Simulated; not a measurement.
CoPdO₂ (delafossite type, space group R-3m)

```
CELL_PARAMETERS angstrom
      1.40743     0.81258     5.87743
     -1.40743     0.81258     5.87743
      0.00000    -1.62516     5.87743
ATOMIC_POSITIONS crystal
  Pd 0.00000 0.00000 0.00000
  Co 0.50000 0.50000 0.50000
  O  0.11259 0.11259 0.11259
  O  0.88741 0.88741 0.88741
```

In this cell atom 3 (O, nearest neighbour Co at 1.884 Å; its periodic images, 2.8 Å or more away, move with it) is moved by s towards the nearest neighbour, unit vector (0.000, 0.863, 0.506); all other atoms and the cell stay fixed.

The numbers are results of PBEsol (plane waves to 420 eV, PAW, scalar-relativistic), not measurements. k mesh 13×13×13 (Γ-centred), Fermi-Dirac smearing 0.05 eV. The energy includes the smearing's −TS. Compression counts positive. With partly filled bands, energies and forces of such displacements shift with the k mesh and the smearing. F∥ is the force on the atom along that direction. F⊥ is the part of the force across the line. CoPdO2 is run without spin polarisation and with no Hubbard U. CoPdO2 was placed on the delafossite prototype; in this space group it isn't among the measured cells at hand, so whether it has been observed is unchecked. CoPdO2 was relaxed with its symmetry unable to fall. The zero of ΔE is the undisplaced structure.

| s (Å) | ΔE (eV/cell) | F∥ (eV/Å) | |F⊥| (eV/Å) | P (GPa) |
|---|---|---|---|---|
| -0.380 | 0.851 | 3.263 | 2.477 | 5.1 |
| -0.304 | 0.605 | 3.182 | 1.763 | 3.3 |
| -0.228 | 0.375 | 2.832 | 1.171 | 1.7 |
| -0.152 | 0.182 | 2.190 | 0.693 | 0.5 |
| -0.076 | 0.049 | 1.247 | 0.308 | -0.2 |
| 0.000 | 0.000 | -0.003 | 0.005 | -0.1 |
| 0.076 | 0.059 | -1.601 | 0.269 | 1.1 |
| 0.152 | 0.254 | -3.639 | 0.504 | 3.8 |
| 0.228 | 0.627 | -6.276 | 0.729 | 8.3 |
| 0.304 | 1.230 | -9.751 | 0.954 | 15.2 |
| 0.380 | 2.138 | -14.373 | 1.187 | 25.2 |

Key numbers:

Energy at s = 0.380 Å: 2138 meV/cell
Force along the line at s = -0.380 Å: 3.26 eV/Å
Symmetry of the curve: not even: the positive side lies higher at ±0.380 Å
Shape of the curve: a single well with its minimum at or next to zero displacement
Force constant k = d²E/ds² at s = 0 (finite differences): 18.6 eV/Å²
Harmonic estimate at the end of the scan: ½ks² = 1343 meV/cell against the computed 2138 meV/cell, so the well is stiffer than harmonic there

(A displaced cell: forces are minus the slopes of the energy, force constants its curvatures, and phonons follow from these.)
